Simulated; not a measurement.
A run. Input:

Input:
```yaml
crystal:
  lattice:
    - [-3.322653917, 3.322653917, 3.0071206503]
    - [3.322653917, -3.322653917, 3.0071206503]
    - [3.322653917, 3.322653917, -3.0071206503]
  atoms:
    - { symbol: Hf, position: [0.0, 0.0, 0.0] }
    - { symbol: Hf, position: [0.75, 0.25, 0.5] }
    - { symbol: Si, position: [0.25, 0.75, 0.5] }
    - { symbol: Si, position: [0.5, 0.5, 0.0] }
    - { symbol: O, position: [0.1347304036, 0.318925352, 0.8158050516] }
    - { symbol: O, position: [0.068925352, 0.7531203004, 0.6841949484] }
    - { symbol: O, position: [0.5031203004, 0.318925352, 0.1841949484] }
    - { symbol: O, position: [0.068925352, 0.3847304036, 0.3158050516] }
    - { symbol: O, position: [0.6152695964, 0.931074648, 0.6841949484] }
    - { symbol: O, position: [0.681074648, 0.8652695964, 0.1841949484] }
    - { symbol: O, position: [0.2468796996, 0.931074648, 0.3158050516] }
    - { symbol: O, position: [0.681074648, 0.4968796996, 0.8158050516] }
kpoints:
  mp_grid: { grid: [6, 6, 6] }
basis: { xc_grid: 2 }
hamiltonian:
  xc: pbe
  pseudopotentials: { kind: paw }
scf:
  occupations: { method: gaussian, width: 0.01 }
relax:
  f_tol: 0.01
  max_steps: 60
  cell: { stress_tol: 0.03 }
output: { eigenvalues: true }
```

Output (shortened):

```
Pseudopotential: Hf, paw, valence charge 26
Pseudopotential: Si, paw, valence charge 4
Pseudopotential: O, paw, valence charge 6
Functional definition: PBE
Crystal: 12 atoms, lattice volume = 132.795 Å³
Basis set: ecut = 420 eV, 2547 PW (Γ), exchange–correlation on 80×80×80 points (8 copies of the dense FFT grid, shifted against one another)
Bands: 66, of which v1, the nominal top of the filled ones, is band 54 counted from 1 (53 counted from 0)
Symmetry: 16 space group operations
Space group: I41/amd (ITA 141), of the structure as read, at distance tolerance 5.1e-5 Å
k-points: 30 of 216
SCF iter   1: F=—  HF=-37271.744584 eV  |F-HF|=—  |Δ(HF+E_count)|=         —  Δρ=1.96e-3  dr2=3.22e-3  ethr=1.77e-3  ⟨swp⟩=6.1  Hψ=7728  notcnv=0  defer=22
preconditioner: auto → Resta (q_TF=auto, 2.636 Å⁻¹)
SCF iter   2: F=—  HF=-37271.746865 eV  |F-HF|=—  |Δ(HF+E_count)|=   2.28e-3  Δρ=1.09e-3  dr2=7.32e-4  ethr=2.98e-6  ⟨swp⟩=2.4  Hψ=4104  notcnv=0  defer=122
SCF iter   3: F=—  HF=-37271.747694 eV  |F-HF|=—  |Δ(HF+E_count)|=   8.29e-4  Δρ=2.82e-4  dr2=1.16e-4  ethr=6.78e-7  ⟨swp⟩=2.0  Hψ=3520  notcnv=0  defer=122
SCF iter   4: F=—  HF=-37271.747740 eV  |F-HF|=—  |Δ(HF+E_count)|=   4.65e-5  Δρ=1.12e-4  dr2=2.04e-5  ethr=1.07e-7  ⟨swp⟩=2.0  Hψ=3439  notcnv=0  defer=122
SCF iter   5: F=—  HF=-37271.747754 eV  |F-HF|=—  |Δ(HF+E_count)|=   1.41e-5  Δρ=5.37e-5  dr2=6.25e-6  ethr=1.89e-8  ⟨swp⟩=2.5  Hψ=3147  notcnv=0  defer=122
SCF iter   6: F=—  HF=-37271.747755 eV  |F-HF|=—  |Δ(HF+E_count)|=   3.66e-7  Δρ=2.46e-5  dr2=7.08e-7  ethr=5.79e-9  ⟨swp⟩=2.0  Hψ=3474  notcnv=0  defer=122
SCF iter   7: F=—  HF=-37271.747755 eV  |F-HF|=—  |Δ(HF+E_count)|=   2.57e-7  Δρ=1.09e-5  dr2=1.24e-7  ethr=6.56e-10  ⟨swp⟩=2.0  Hψ=3238  notcnv=0  defer=122
SCF iter   8: F=-37271.747755 eV  HF=-37271.747755 eV  |F-HF|=2.71e-9  |Δ(HF+E_count)|=   2.29e-8  Δρ=1.80e-6  dr2=3.92e-9  ethr=9.26e-11  ⟨swp⟩=9.9  Hψ=7548  notcnv=0
SCF 1 converged in 8 iterations: F = -37271.747755 eV  dr2 = 3.92e-9
relax step   1: F+E_penalty+E_count = -37271.74775499 eV  Δ(F+E_penalty+E_count) = +0.000e0 eV  max|allowed force component| = 4.530e-5 eV/Å  Δτ_max = 0.0000 Å  P = +0.008 GPa  Ω = 132.795 Å³  (8 SCF iters, dr2 threshold 1.00e-7 eV, accepted)
Crystal: 12 atoms, lattice volume = 132.795 Å³
iter 1 solved again at ethr=3.46e-7 eV; its pass at ethr=3.10e-3 eV (dr2=3.73e-4 eV) is discarded
SCF iter   1: F=—  HF=-37271.747734 eV  |F-HF|=—  |Δ(HF+E_count)|=         —  Δρ=2.87e-6  dr2=5.75e-9  ethr=3.46e-7  ⟨swp⟩=3.9  Hψ=13571  notcnv=0
preconditioner: auto → Resta (q_TF=auto, 2.636 Å⁻¹)
SCF iter   2: F=—  HF=-37271.747755 eV  |F-HF|=—  |Δ(HF+E_count)|=   2.06e-5  Δρ=2.26e-6  dr2=4.95e-9  ethr=5.33e-12  ⟨swp⟩=3.3  Hψ=5211  notcnv=0
SCF iter   3: F=—  HF=-37271.747755 eV  |F-HF|=—  |Δ(HF+E_count)|=  3.27e-10  Δρ=1.18e-6  dr2=1.69e-9  ethr=4.59e-12  ⟨swp⟩=2.7  Hψ=3198  notcnv=0
SCF iter   4: F=—  HF=-37271.747755 eV  |F-HF|=—  |Δ(HF+E_count)|=   1.16e-9  Δρ=3.86e-7  dr2=2.24e-10  ethr=1.57e-12  ⟨swp⟩=2.0  Hψ=3360  notcnv=0
SCF iter   5: F=—  HF=-37271.747755 eV  |F-HF|=—  |Δ(HF+E_count)|=  2.91e-11  Δρ=2.58e-7  dr2=6.82e-11  ethr=1.00e-12  ⟨swp⟩=1.3  Hψ=2152  notcnv=0
SCF iter   6: F=-37271.747755 eV  HF=-37271.747755 eV  |F-HF|=2.91e-11  |Δ(HF+E_count)|=  2.91e-11  Δρ=1.89e-7  dr2=2.71e-11  ethr=1.00e-12  ⟨swp⟩=4.1  Hψ=6520  notcnv=0
SCF 2 converged in 6 iterations: F = -37271.747755 eV  dr2 = 2.71e-11
relax step   2: F+E_penalty+E_count = -37271.74775499 eV  Δ(F+E_penalty+E_count) = -1.790e-9 eV  max|allowed force component| = 5.270e-5 eV/Å  Δτ_max = 0.0000 Å  P = +0.008 GPa  Ω = 132.795 Å³  stress off target by 1.16e-2 GPa  SCF on the basis re-selected at …
basis re-selected at this cell: Δ(F+E_penalty+E_count) = -1.790e-9 eV, ΔP =  0.000 GPa vs the last step
the relaxation is at rest under the 16 symmetry operations that the run kept from its start: a minimum is not shown …
SCF converged after 6 iterations
Free energy (F): -37271.747755 eV
Harris-Foulkes:  -37271.747755 eV  (|F-HF|=2.91e-11)
Internal energy: -37271.747755 eV  (E = F + TS)
E sigma→0 (E₀):  -37271.747755 eV
Fermi energy:    12.290731 eV
--- Per-component energies (eV) ---
  E_band       = -257.697238
  E_kinetic    = 2341.745297
  E_local      = -16119.945476  (includes V_loc(G=0)·N_el)
  E_nonlocal   = -2054.262595
  E_hartree    = 7198.740093
  E_xc         = -1303.169467
  E_vxc        = -1382.681735  (∫ρ·V_xc dr)
  E_paw        = -16146.192866  (= ΣΔE_a)
  E_vpaw       = 2559.947304  (= ΣTr[D̂ρ^β])
  E_aug_tail   = 0.019996  (compensation charges beyond the density's cutoff)
  E_ewald      = -11188.682737
  E_smearing   =  0.000000  (= −TS)
  E_closure    =  0.000000  (closes the sum)
  Σ components = -37271.747755   (vs F -37271.747755, Δ=0.00e0)
  [band-id]    e_kinetic+e_local+e_nonlocal+2·e_hartree+e_vxc+e_vpaw+e_augmentation_tail = -257.697023   (vs E_band -257.697238, Δ=2.14e-4)
--- Forces (eV/Å), atoms counted from 1 ---
  atom   1  Hf     0.00000000     0.00000000     0.00000000
  atom   2  Hf     0.00000000     0.00000000     0.00000000
  atom   3  Si     0.00000000     0.00000000     0.00000000
  atom   4  Si     0.00000000     0.00000000     0.00000000
  atom   5  O      0.00000000    -0.00001077    -0.00005270
  atom   6  O      0.00001077     0.00000000    -0.00005270
  atom   7  O      0.00000000     0.00001077    -0.00005270
  atom   8  O     -0.00001077     0.00000000    -0.00005270
  atom   9  O      0.00000000     0.00001077     0.00005270
  atom  10  O      0.00001077     0.00000000     0.00005270
  atom  11  O      0.00000000    -0.00001077     0.00005270
  atom  12  O     -0.00001077     0.00000000     0.00005270
  max |Σ_I F_I| component: 1.95e-18 eV/Å
--- Stress (GPa, compression-positive) ---
        0.011619       0.000000       0.000000
        0.000000       0.011619       0.000000
        0.000000       0.000000      -0.000379
  P = ⅓ Tr σ = 0.0076 GPa (0.076 kbar)
--- Band table (eV; the first three rows and the last of 30) ---
  k-point 0: bands = ["-50.8910", "-50.8838", "-19.6673", "-19.6673", "-19.5996", "-19.5899", "-19.5075", "-19.5075", "-9.3984", "-8.4047", "-7.6265", "-7.5143", "-7.0501", "-7.0501", "-7.0184", "-7.0184", "-0.7910", "-0.7880", "-0.7841", "-0.7841", …
  k-point 1: bands = ["-50.8906", "-50.8843", "-19.6725", "-19.6574", "-19.6046", "-19.5831", "-19.5191", "-19.5042", "-9.3067", "-8.4217", "-7.5911", "-7.4928", "-7.1021", "-7.1011", "-7.0823", "-7.0554", "-0.7932", "-0.7868", "-0.7867", "-0.7814", …
  k-point 2: bands = ["-50.8892", "-50.8856", "-19.6735", "-19.6340", "-19.6298", "-19.5510", "-19.5500", "-19.5058", "-9.0602", "-8.5145", "-7.4980", "-7.4369", "-7.2552", "-7.2190", "-7.1615", "-7.1496", "-0.7942", "-0.7919", "-0.7840", "-0.7838", …
  k-point 29: bands = ["-50.8874", "-50.8874", "-19.6792", "-19.6792", "-19.5958", "-19.5958", "-19.4973", "-19.4973", "-8.8476", "-8.8476", "-7.6623", "-7.6623", "-7.1218", "-7.1218", "-6.9614", "-6.9614", "-0.7878", "-0.7878", "-0.7846", "-0.7846", …
--- Relaxed structure (1 steps of the walk, 1 accepted, 1 SCFs on fresh bases) ---
  F+E_penalty+E_count = -37271.74775499 eV   max|allowed force component| = 5.270e-5 eV/Å   (the final SCF, on the basis selected at the relaxed cell)
  cell:  # Å, volume = 132.7948 Å³
    - [-3.322653917, 3.322653917, 3.0071206503]
    - [3.322653917, -3.322653917, 3.0071206503]
    - [3.322653917, 3.322653917, -3.0071206503]
  atoms:
    - { symbol: Hf, position: [0.0, 0.0, 0.0] }
    - { symbol: Hf, position: [0.7499999999999999, 0.25000000000000006, 0.49999999999999994] }
    - { symbol: Si, position: [0.25000000000000006, 0.7499999999999999, 0.49999999999999994] }
    - { symbol: Si, position: [0.5, 0.5, 0.0] }
    - { symbol: O, position: [0.13473040359999994, 0.318925352, 0.8158050515999999] }
    - { symbol: O, position: [0.06892535199999994, 0.7531203003999999, 0.6841949483999997] }
    - { symbol: O, position: [0.5031203004, 0.31892535200000005, 0.1841949484] }
    - { symbol: O, position: [0.06892535200000001, 0.38473040359999994, 0.31580505159999994] }
    - { symbol: O, position: [0.6152695963999998, 0.9310746479999998, 0.6841949483999998] }
    - { symbol: O, position: [0.6810746479999998, 0.8652695963999999, 0.1841949484] }
    - { symbol: O, position: [0.24687969959999997, 0.9310746479999998, 0.31580505159999994] }
    - { symbol: O, position: [0.6810746479999998, 0.4968796995999999, 0.8158050515999999] }
```

Cost: about 50 core-seconds (a rough figure) on shared cores.

Space group I4_1/amd. Symmetry was held in the PBE relaxation. The run is not spin-polarised. Spin–orbit coupling is left out wherever it is not named.

Potentials: the later of the program's two PAW sets.

The program is a plane-wave DFT code.
